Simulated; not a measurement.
**Question.** Monolayer BC₂ (buckled pentagonal (penta-graphene)-type, P-42_1m in the vacuum cell, 6 atoms) is relaxed with PBE in a plane-wave PAW code. What in-plane lattice and thickness result?

**Answer.** a = 3.752 Å; 1.55 Å between the outermost nuclei.

Electronic character: metallic. Work function: 6.30 eV. Highest zone-centre frequency: 193.3 meV. Dynamical stability at Γ: unstable, down to 342i cm⁻¹.

The layer was typed in or built on a layer type; whether it exists free-standing was not checked. The cell was relaxed with PBE under the symmetry of its start. As this level gives no gap, phonon frequencies hold no LO–TO term and depend on the k-mesh and smearing (Fermi–Dirac, 0.1 eV here).

Potentials: the later of the program's two PAW sets.
